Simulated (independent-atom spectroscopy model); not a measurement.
**X-ray reflectivity of WSe₂ / MgO**

Calculated: specular X-ray reflectivity by Parratt recursion with Névot-Croce roughness and Henke factors; no beam divergence or background; θ is the grazing angle of incidence, not 2θ. Photon energy 6930.3 eV; layers from the top.

```tsv
layer	density (g/cm³)	thickness (nm)	roughness of its top (nm)
WSe₂	8.07	4.73	0.43
MgO	3.58	substrate	0.17
```

| θ (°) | log₁₀ R |
| --- | --- |
| 0.1 | -0.02 |
| 0.15 | -0.03 |
| 0.2 | -0.04 |
| 0.25 | -0.05 |
| 0.3 | -0.08 |
| 0.35 | -0.40 |
| 0.4 | -0.61 |
| 0.45 | -0.78 |
| 0.5 | -0.94 |
| 0.55 | -1.10 |
| 0.6 | -1.25 |
| 0.65 | -1.41 |
| 0.7 | -1.57 |
| 0.75 | -1.74 |
| 0.8 | -1.91 |
| 0.85 | -2.11 |
| 0.9 | -2.31 |
| 0.95 | -2.54 |
| 1 | -2.79 |
| 1.05 | -3.06 |
| 1.1 | -3.35 |
| 1.15 | -3.61 |
| 1.2 | -3.72 |
| 1.25 | -3.67 |
| 1.3 | -3.57 |
| 1.35 | -3.47 |
| 1.4 | -3.41 |
| 1.45 | -3.37 |
| 1.5 | -3.35 |
| 1.55 | -3.36 |
| 1.6 | -3.38 |
| 1.65 | -3.43 |
| 1.7 | -3.49 |
| 1.75 | -3.57 |
| 1.8 | -3.66 |
| 1.85 | -3.78 |
| 1.9 | -3.91 |
| 1.95 | -4.08 |
| 2 | -4.27 |
| 2.05 | -4.52 |

The reflectivity stays below one half from 0.35° on. Away from its ends the grid shows 1 minimum deeper than 0.02 in log₁₀ R, and log₁₀ R is -4.5 at 2.05°.
